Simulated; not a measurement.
**GaSb in Fm-3m**

Space group Fm-3m (No. 225); a = b = c = 5.739 Å, α = β = γ = 90.00°

```csv
atom,site,symmetry,x,y,z
Sb,4a,m-3m,0.0000,0.0000,0.0000
Ga,4b,m-3m,0.5000,0.5000,0.5000
```

**Question.** Do the factor-group analysis of the Γ-point phonons.

**Answer.** Point group m-3m, 2 atoms in the primitive cell, 6 modes. Γ = 2T1u. Acoustic: T1u. IR active: T1u. Raman active: none. Silent: none. (Labels as in phonopy's character tables, standard setting.)

Cell and atoms are relaxed ones (r2SCAN, not spin-polarised, no dispersion term). These elements were put into this structure type; it need not be a real phase. Analysis: spglib and pymatgen, 0.01 Å.
